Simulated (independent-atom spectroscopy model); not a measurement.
X-ray reflectivity of SiC / Ti / In₂O₃ / MgO

Simulated: specular X-ray reflectivity by Parratt recursion with Névot-Croce roughness and Henke factors; no beam divergence or background; θ is the grazing angle of incidence, not 2θ. Photon energy 8047.8 eV; layers from the top.

| layer | density (g/cm³) | thickness (nm) | roughness of its top (nm) |
| --- | --- | --- | --- |
| SiC | 2.82 | 20 | 0.49 |
| Ti | 4.34 | 4.96 | 0.57 |
| In₂O₃ | 6.86 | 56.1 | 0.76 |
| MgO | 3.58 | substrate | 0.99 |

(θ (°), log₁₀ R): (0.060, 0.00), (0.070, 0.00), (0.080, -0.01), (0.090, -0.01), (0.100, -0.01), (0.110, -0.01), (0.120, -0.01), (0.130, -0.01), (0.140, -0.01), (0.150, -0.01), (0.160, -0.01), (0.170, -0.01), (0.180, -0.02), (0.190, -0.02), (0.200, -0.02), (0.210, -0.02), (0.220, -0.03), (0.230, -0.03), (0.240, -0.04), (0.250, -0.06), (0.260, -0.10), (0.270, -0.17), (0.280, -0.34), (0.290, -0.49), (0.300, -0.38), (0.310, -0.28), (0.320, -0.24), (0.330, -0.25), (0.340, -0.32), (0.350, -0.47), (0.360, -0.78), (0.370, -1.24), (0.380, -1.85), (0.390, -2.20), (0.400, -1.82), (0.410, -1.56), (0.420, -1.61), (0.430, -1.69), (0.440, -1.55), (0.450, -1.55), (0.460, -1.81), (0.470, -2.13), (0.480, -2.07), (0.490, -2.12), (0.500, -2.65), (0.510, -3.41), (0.520, -2.56), (0.530, -2.47), (0.540, -2.76), (0.550, -2.64), (0.560, -2.25), (0.570, -2.14), (0.580, -2.29), (0.590, -2.60), (0.600, -2.63), (0.610, -2.47), (0.620, -2.51), (0.630, -2.88), (0.640, -4.00), (0.650, -3.67)

The reflectivity stays below one half from 0.34° on. Away from its ends the grid shows 8 minima deeper than 0.02 in log₁₀ R, and log₁₀ R is -3.7 at 0.65°.
